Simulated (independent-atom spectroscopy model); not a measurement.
Calculated for a thin film: kinematic factor at the mean atomic weight, Rutherford cross section in the laboratory frame with L'Ecuyer screening, area = atoms × cross section. Energy loss, isotope splitting and nuclear resonances are left out, resolution is ideal, and atoms about as light as the ion give no peak. Conditions: 2 MeV ⁴He ions, scattering angle 165°.

Task: Which composition gives this spectrum?

| energy (keV) | relative intensity |
| --- | --- |
| 1725 | 100.0 |
| 1752 | 19.7 |
| 1768 | 42.6 |

In this model the signal per atom, relative to the largest, is 0.783 for the peak at 1725, 0.925 for the peak at 1752, 1.00 for the peak at 1768.

A. SnTe₂Pd₆
B. Sn₃Te₂Pd₈
C. Sn₂Te₂Pd₅
D. Sn₂Te₃Pd₆

Result: A. Assignments: 1725 Pd, 1752 Sn, 1768 Te. Intensity over signal per atom gives Pd 100.0/0.783 ≈ 130, Sn 19.7/0.925 ≈ 21, Te 42.6/1.00 ≈ 43, in the ratio 6 : 1 : 2.
